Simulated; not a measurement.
## Energy landscape near a SnCl structure

Level of theory: DFT PBE, scalar-relativistic, plane waves, PAW.

Settings: cutoff 420 eV, Γ-centred mesh 12×12×4 on the computed 4-atom cell, Gaussian smearing of 0.10 eV; no spin polarisation.

Reference cell:

```xyz
4
Lattice="3.4975 0.0000 0.0000 -1.7488 3.0290 0.0000 0.0000 0.0000 10.0622" Properties=species:S:1:pos:R:3 pbc="T T T"
Sn    0.0000    2.0193    3.2250
Sn    1.7488    1.0097    8.2561
Cl    0.0000    2.0193    0.5483
Cl    1.7488    1.0097    5.5794
```

Each variant moves atoms of this cell by the vectors given, if any (Å), and then applies a symmetric strain (tensor components, Cartesian axes). The reference cell isn't relaxed at this level. Energies are per atom at zero smearing, counted from the lowest variant. Pressure is positive in compression.

1. strain (xx yy zz yz xz xy, %) 2.77 2.77 4.28 0.00 0.00 0.00; moves: Sn1 (0.000, 0.000, -0.115); Sn2 (0.000, 0.000, -0.123); Cl3 (0.000, 0.000, 0.430); Cl4 (0.000, 0.000, -0.192)
2. strain (xx yy zz yz xz xy, %) -1.27 -1.27 -2.77 0.00 0.00 0.00; moves: Sn1 (0.000, 0.000, -0.050); Sn2 (0.000, 0.000, 0.028); Cl3 (0.000, 0.000, 0.012); Cl4 (0.000, 0.000, 0.010)
3. no strain; moves: Cl3 (0.000, 0.150, 0.000)

```tsv
variant	ΔE (meV/atom)	P (GPa)	largest force (eV/Å)	space group
1	186.7	1.70	3.83	P3m1
2	16.6	2.80	0.46	P3m1
3	0.0	-0.17	0.11	Cm
```

Run times: 3 timed runs behind this (PBE single point; inputs of 4 atoms) needed 34 to 70 s of wall time each, on one thread (processor not recorded). Launch command: `dft run input.yaml --threads 1 --pin off --max-ram 1331MiB --backend cpu --events-out ev --progress --plain --runs-dir out`. The program was a development build.
